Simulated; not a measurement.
An input:

Input:
```yaml
crystal:
  lattice:
    - [2.1172357936, -8.3652180881, 0.0]
    - [2.1172357936, 8.3652180881, 0.0]
    - [0.0, 0.0, 4.0430119162]
  atoms:
    - { symbol: Y, position: [0.4039529711, 0.5960470289, 0.75] }
    - { symbol: Y, position: [0.5960470289, 0.4039529711, 0.25] }
    - { symbol: Sn, position: [0.7568399027, 0.2431600973, 0.75] }
    - { symbol: Sn, position: [0.2431600973, 0.7568399027, 0.25] }
    - { symbol: Ge, position: [0.0496388396, 0.9503611604, 0.75] }
    - { symbol: Ge, position: [0.9503611604, 0.0496388396, 0.25] }
kpoints:
  mp_grid: { grid: [10, 10, 10] }
hamiltonian:
  xc: r2scan
  pseudopotentials: { kind: paw }
scf:
  occupations: { method: gaussian, width: 0.05 }
relax:
  f_tol: 0.01
  max_steps: 60
  cell: { stress_tol: 0.008 }
output: { eigenvalues: true }
```

**Question.** How many symmetry operations and irreducible k-points will the run report?

**Answer.** 8 operations, 186 of 1000 k-points.

**Question.** With a cutoff of 500 eV, how many plane waves at Γ?

**Answer.** 3663.

It took very roughly 17 core-minutes on shared server cores.

Space group Cmcm. The first step of the workflow began from a Materials Project structure, measured or hypothetical; the Crystallography Open Database copy checked does not list it. Its standing as an ambient phase is unchecked. The cell was relaxed with r²SCAN under the symmetry of its start; its stability against distortions is not shown here. No spin polarisation was allowed. Spin–orbit coupling is left out wherever it is not named.

Potentials: the later of the program's two PAW sets.

The program is a plane-wave DFT code.
